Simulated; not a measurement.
## Energy ranking of GdSi₂O structures

Level of theory: DFT PBE, scalar-relativistic, plane waves, PAW. Settings: cutoff 420 eV, Γ-centred meshes spaced at most about 0.3 Å⁻¹, and about 0.25 Å⁻¹ or finer for metals (2π included), Gaussian smearing. Spin is collinear.

Formation energies are uncorrected and refer to the elements' standard structures at the same level (O₂ as a molecule).

All energies are static (0 K, no zero-point motion). Larger cells and other orderings weren't all tried, so the list isn't exhaustive. The 4f shell of Gd is treated without a Hubbard U, which places its levels poorly. Another magnetic order may lie lower.

Invented guesses were relaxed alike, and ends that match in structure, energy and magnetic state were merged. ΔE counts from the first row. Coordination counts Gd or Si atoms around O (for each partner element, those within 1.25 times its shortest distance or 1.15 times the sum of covalent radii, where it is the nearest in units of that sum or under 1.3; a plus sign parts groups by distance over the sum of covalent radii). The ends were matched against large subsets of the Crystallography Open Database and the Materials Project, so a missing match doesn't prove that a structure is unreported.

```
#           reached from  type and space group  atoms  Å³/atom  coordination  ΔE (meV/atom)  gap on mesh (eV)           moments  in databases
1            random cell      I4/mmm (No. 139)      4     17.7           O 4              0              0.00  parallel, 6.8 μB      no match
2            random cell      P4/mmm (No. 123)      4     20.3           O 2            429              0.00  parallel, 6.7 μB      no match
3            random cell      P4/mmm (No. 123)      4     20.3         O 2+4            552              0.00  parallel, 6.8 μB      no match
4    ZnCdS2 type (P-4m2)       P-4m2 (No. 115)      4     16.8           O 4            690              0.00  parallel, 7.1 μB      no match
5  TiAlFe2 type (P4/mmm)      P4/mmm (No. 123)      4     16.8           O 2            905              0.00  parallel, 7.0 μB      no match
```

The lowest: Space group I4/mmm (No. 139), tetragonal, a = 3.380 Å, c = 12.367 Å. Gd is surrounded by 4 O at 2.39 Å and 2 Si at 3.20 Å; around Si lie 4 Si at 2.40 Å, 1 O at 2.99 Å and 1 Gd at 3.20 Å; O is surrounded by 4 Gd at 2.39 Å. Its energy over the elements is −1.07 eV/atom. A negative formation energy is needed for stability but isn't enough: competing phases decide. An observed structure of this formula, if there is one, may be missing.

```cif
data_structure
_symmetry_space_group_name_H-M 'P 1'
_symmetry_Int_Tables_number 1
_cell_length_a 6.6292
_cell_length_b 6.6292
_cell_length_c 6.6292
_cell_angle_alpha 150.463
_cell_angle_beta 150.463
_cell_angle_gamma 42.262
_cell_volume 70.63
loop_
_atom_site_label
_atom_site_type_symbol
_atom_site_fract_x
_atom_site_fract_y
_atom_site_fract_z
_atom_site_occupancy
Gd1 Gd 0.50000 0.50000 0.00000 1
Si1 Si 0.24157 0.24157 0.00000 1
Si2 Si 0.75843 0.75843 0.00000 1
O1 O 0.00000 0.00000 0.00000 1
```

The second: Space group P4/mmm (No. 123), tetragonal, a = 4.250 Å, c = 4.497 Å. Gd is surrounded by 2 O at 2.25 Å and 8 Si at 3.19 Å; Si is surrounded by 1 Si at 2.15 Å, 1 Si at 2.35 Å and 4 Gd at 3.19 Å; O is surrounded by 2 Gd at 2.25 Å. Counting Gd or Si atoms around O, the first has O 4 and the second has O 2. The first holds Si–Si nets (shortest 2.40 Å); the second holds Si–Si chains (shortest 2.15 Å). Cells relaxed within their symmetry can be saddle points.

```
Gd Si O
1.0
     4.24980    0.00000    0.00000
     0.00000    4.24980    0.00000
     0.00000    0.00000    4.49671
Gd Si O
1 2 1
Direct
  0.50000 0.50000 0.00000
  0.00000 0.00000 0.76140
  0.00000 0.00000 0.23860
  0.50000 0.50000 0.50000
```

Some types were kept out of the candidates beforehand, so the set may lack a known form.
